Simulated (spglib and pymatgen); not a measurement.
```cif
data_Ga2La
_chemical_formula_sum 'La1 Ga2'
_space_group_name_H-M_alt 'P6/mmm'
_space_group_IT_number 191
_space_group_name_Hall '-P 6 2'
_cell_length_a 4.29345
_cell_length_b 4.29345
_cell_length_c 4.49059
_cell_angle_alpha 90.000
_cell_angle_beta 90.000
_cell_angle_gamma 120.000
loop_
_atom_site_label
_atom_site_type_symbol
_atom_site_symmetry_multiplicity
_atom_site_Wyckoff_symbol
_atom_site_fract_x
_atom_site_fract_y
_atom_site_fract_z
_atom_site_occupancy
La1 La 1 a 0.00000 0.00000 0.00000 1
Ga1 Ga 2 d 0.33333 0.66667 0.50000 1
```

Problem. Do the factor-group analysis of the Γ-point phonons.

Solution. Point group 6/mmm, 3 atoms in the primitive cell, 9 modes. Γ = B1g + E2g + 2A2u + 2E1u. Acoustic: A2u + E1u. IR active: A2u + E1u. Raman active: E2g. Silent: B1g. (Labels as in phonopy's character tables, standard setting.)

The structure is the DFT-relaxed one (GGA, GGA+U or r2SCAN) of Materials Project entry mp-19839. By spglib and pymatgen, symprec 0.01 Å.
